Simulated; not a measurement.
K2PtCl4:
```
CELL_PARAMETERS angstrom
      7.03320     0.00000     0.00000
      0.00000     7.03320     0.00000
      0.00000     0.00000     4.12770
ATOMIC_POSITIONS crystal
  K  0.00000 0.50000 0.50000
  K  0.50000 0.00000 0.50000
  Pt 0.00000 0.00000 0.00000
  Cl 0.23277 0.76723 0.00000
  Cl 0.76723 0.23277 0.00000
  Cl 0.23277 0.23277 0.00000
  Cl 0.76723 0.76723 0.00000
```

Relaxed with r²SCAN. Special points in fractions of this cell's reciprocal vectors: Γ (0.000, 0.000, 0.000); X (0.000, 0.500, 0.000); M (0.500, 0.500, 0.000); Z (0.000, 0.000, 0.500); R (0.000, 0.500, 0.500); A (0.500, 0.500, 0.500).

Problem. List the band energies nearest the valence-band maximum at these points for r²SCAN with spin–orbit coupling (plane waves, PAW).

Solution. In eV from the valence-band maximum; about four levels below and three above (degenerate sets whole), none deeper than 8.9 eV; points with the same levels are listed once.

```csv
k,below,above
Γ,-0.40 -0.40 -0.12 -0.12,2.75 2.75 3.94 3.94
X,-0.38 -0.38 -0.07 -0.07,2.45 2.45 5.17 5.17
M,-0.36 -0.36 0.00 0.00,1.92 1.92 5.84 5.84
Z,-0.28 -0.28 -0.02 -0.02,2.78 2.78 4.10 4.10
R,-0.27 -0.27 -0.01 -0.01,2.51 2.51 4.55 4.55
A,-0.22 -0.22 -0.01 -0.01,2.08 2.08 4.83 4.83
```

Space group P4/mmm. The first step of the workflow began from a Materials Project structure, measured or hypothetical; the Crystallography Open Database files this formula in space group No. 123, but the cells were not matched. Its standing as an ambient phase is unchecked. Symmetry was held in the r²SCAN relaxation; its stability against distortions is not shown here. The run is not spin-polarised.

Potentials: the later of the program's two PAW sets.
